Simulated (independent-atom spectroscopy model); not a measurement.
X-ray reflectivity of InP / Co / WO₃ / AlAs / SiO₂

Model calculation of the specular X-ray reflectivity by Parratt recursion with Névot-Croce roughness and Henke factors; no beam divergence or background; θ is the grazing angle of incidence, not 2θ. Photon energy 8047.8 eV; layers from the top.

| layer | density (g/cm³) | thickness (nm) | roughness of its top (nm) |
| --- | --- | --- | --- |
| InP | 4.46 | 1.73 | 0.58 |
| Co | 8.15 | 11.7 | 0.16 |
| WO₃ | 6.22 | 32.3 | 0.95 |
| AlAs | 3.2 | 2.08 | 0.28 |
| SiO₂ | 2.2 | substrate | 0.69 |

(θ (°), log₁₀ R): (0.070, -0.02), (0.090, -0.03), (0.110, -0.03), (0.130, -0.04), (0.150, -0.05), (0.170, -0.05), (0.190, -0.06), (0.210, -0.07), (0.230, -0.08), (0.250, -0.10), (0.270, -0.11), (0.290, -0.14), (0.310, -0.17), (0.330, -0.23), (0.350, -0.30), (0.370, -0.39), (0.390, -0.53), (0.410, -0.61), (0.430, -0.81), (0.450, -1.11), (0.470, -1.21), (0.490, -1.40), (0.510, -1.84), (0.530, -1.88), (0.550, -1.72), (0.570, -1.87), (0.590, -2.08), (0.610, -1.93), (0.630, -1.83), (0.650, -1.96), (0.670, -2.26), (0.690, -2.35), (0.710, -2.25), (0.730, -2.36), (0.750, -2.75), (0.770, -3.19), (0.790, -2.93), (0.810, -2.85), (0.830, -3.13), (0.850, -3.56), (0.870, -3.17), (0.890, -2.93), (0.910, -3.00), (0.930, -3.32), (0.950, -3.54), (0.970, -3.28), (0.990, -3.17), (1.010, -3.33), (1.030, -3.83), (1.050, -4.36)

The reflectivity stays below one half from 0.37° on. Away from its ends the grid shows 6 minima deeper than 0.02 in log₁₀ R, and log₁₀ R is -4.4 at 1.05°.
